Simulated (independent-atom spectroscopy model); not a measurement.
Calculated for a thin film: kinematic factor at the mean atomic weight, Rutherford cross section in the laboratory frame with L'Ecuyer screening, area = atoms × cross section. Energy loss, isotope splitting and nuclear resonances are left out, resolution is ideal, and atoms about as light as the ion give no peak. Conditions: 2.3 MeV ⁴He ions, scattering angle 170°.

Q: Which composition gives this spectrum?

```csv
energy (keV),relative intensity
1831,78.7
1848,41.9
2098,100.0
```

In this model the signal per atom, relative to the largest, is 0.197 for the peak at 1831, 0.210 for the peak at 1848, 1.00 for the peak at 2098.

A. Yb₃Ga₄Ge₆
B. YbGa₄Ge₂
C. YbGa₂Ge₃
D. YbGaGe

A: B. Assignments: 1831 Ga, 1848 Ge, 2098 Yb. Intensity over signal per atom gives Ga 78.7/0.197 ≈ 400, Ge 41.9/0.210 ≈ 200, Yb 100.0/1.00 ≈ 100, in the ratio 4 : 2 : 1.
